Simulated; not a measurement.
# Notes on OsCl$_{4}$

```xyz
5
Lattice="3.9649 4.1634 0.0000 3.9649 -4.1634 0.0000 0.0000 0.0000 -3.5604" Properties=species:S:1:pos:R:3 pbc="T T T"
Cl    3.9649   -2.5863   -1.7802
Cl    3.9649    2.5863   -1.7802
Os    0.0000    0.0000    0.0000
Cl    2.2616    0.0000    0.0000
Cl    5.6682    0.0000    0.0000
```

The numbers come from plane-wave PAW DFT: PBE, no spin polarisation, 420 eV, 6×6×9 Γ-centred k points, fermi-dirac occupations (width 0.1 eV). Nothing was relaxed.

- Contacts: Os–Cl at 2.26 Å: least valence density 0.78 e/Å³ and ELF 0.38 there. Both are smooth PAW fields, read partly inside the augmentation spheres.
- Stress: The pressure is 1.5 GPa (compression positive), so with the atoms held at these fractions the cell would first expand. The principal stresses 0.8, 1.1, 2.5 GPa differ, so its shape would change too.
- Forces: The largest is on Cl4 (and as large on other atoms): 0.15 eV/Å, components (0.15, 0.00, 0.00). It makes 180° with the line to a nearest neighbour, Os3 at 2.26 Å, pointing away from it.
- Electronic structure: It is a metal, with about 7.4 states/eV a cell as the mean within 0.25 eV of the Fermi level, mostly Os d (57 %) and Cl p (42 %).

Caveats: many states at the Fermi level without spin polarisation, so a magnetic state may lie lower; correlation that this level lacks may open a gap in such a compound.

The run behind this (5 atoms in its input) took 45 s on one thread (processor not recorded). The program was a development build.
